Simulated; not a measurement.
AlAs (wurtzite)

```yaml
crystal:
  lattice:
    - [4.00332, 0.00000, 0.00000]
    - [-2.00166, 3.46698, 0.00000]
    - [0.00000, 0.00000, 6.58051]
  atoms:
    - { symbol: Al, position: [0.66667, 0.33333, 0.99985] }
    - { symbol: Al, position: [0.33333, 0.66667, 0.49985] }
    - { symbol: As, position: [0.66667, 0.33333, 0.62535] }
    - { symbol: As, position: [0.33333, 0.66667, 0.12535] }
```

The slice is a (1 -1 0 0) plane (indices of the conventional cell) through the point (0.333, 0.667, 0.500) (fractional), spanned by u = [110] and v = [001] in vectors of this cell: u (4.00 Å) and v (6.58 Å, at 90° to u). It covers one period; positions are fractions (u, v).

Method: PBEsol (plane waves to 420 eV, PAW, scalar-relativistic). k mesh 10×10×5. Near the nuclei the fields are pseudised (PAW); where an atom keeps semicore shells as valence, they peak there. AlAs was placed on the wurtzite prototype; in this space group it isn't among the measured cells at hand, so whether it has been observed is unchecked; the measured ambient cells at hand have space group No. 216. AlAs was relaxed with its symmetry unable to fall. The PAW data are the program's earlier set.

Question: The ELF has a maximum in the middle third of the Al–As line. Where, and how high?

Answer: 0.92, 1.0 Å from Al.

Question: What is the valence density on the shortest Al–As line in this plane (2.46 Å), at its midpoint?

Answer: 0.47 e/Å³.

Question: What is the ELF at the midpoint of the shortest Al–As line in this plane (2.46 Å)?

Answer: 0.90.

Question: Predict the map of the electrostatic potential energy of an electron, from the cell's mean on the slice.

Answer: 
```
|xxxxxxxxxx  ==**##%%%%##**==  xxxxxxxx|
|xxxxxxxxxx  ++##%%%%%%%%##++  xxxxxxxx|
|xxxxxxxx  --**%%%%@@@@%%%%**--  xxxxxx|
|xxxxxx  ::++##%%@@@@@@@@%%##++::  xxxx|
|      ::++**%%@@@@@@@@@@@@%%**++::    |
|  ..::==**##%%@@@@@@@@@@@@%%##**==::..|
|      --++##%%@@@@@@@@@@@@%%##++--    |
|xxxxxx  --**%%@@@@@@@@@@@@%%**--  xxxx|
|xxxxxxxx  ==##%%@@@@@@@@%%##==  xxxxxx|
|xxxxxxxxxx..**##%%%%%%%%##**..xxxxxxxx|
|xxxxxxxxxx  ++############++  xxxxxxxx|
|xxxxxxxxxx  ==************==  xxxxxxxx|
|xxxxxxxxxx  ==++++++++++++==  xxxxxxxx|
|xxxxxxxxxx..======----======..xxxxxxxx|
|xxxxxxxx  --====--::::--====--  xxxxxx|
|xxxxxx  --==++--::....::--++==--  xxxx|
|      ==++**++==::....::==++**++==    |
|==++****####**++--------++**####****++|
|####%%%%%%%%##**++====++**##%%%%%%%%##|
|@@@@@@@@@@%%%%##********##%%%%@@@@@@@@|
|@@@@@@@@@@@@%%%%########%%%%@@@@@@@@@@|
|@@@@@@@@@@@@@@%%%%%%%%%%%%@@@@@@@@@@@@|
|@@@@@@@@@@@@@@%%%%%%%%%%%%@@@@@@@@@@@@|
|%%%%%%%%@@@@%%%%########%%%%@@@@%%%%%%|
|****####%%%%%%##********##%%%%%%####**|
|----==++**####**++====++**####**++==--|
|      ::==****++==----==++****==::    |
|xxxxxx  ::==++++--::::--++++==::  xxxx|
|xxxxxxxx  ::======----======::  xxxxxx|
|xxxxxxxxxx  ==++++====++++==  xxxxxxxx|
|xxxxxxxxxx  --++********++--  xxxxxxxx|
|xxxxxxxxxx  --**########**--  xxxxxxxx|
```
Scale: ten equal steps from -3.00 (start of ' ') to 5.22 (end of '@'), in the order ' .:-=+*#%@'. Values: electrostatic potential energy of an electron, from the cell's mean, in eV. The map has 19 points along u (two characters each, u = 0 at the left) and 32 along v (v = 0 in the bottom row). Points within 1 Å of a nucleus are blanked (x), as the pseudised field means little there. Values under -3 eV are set to -3. The zero, the cell's mean, hangs on the PAW cores.
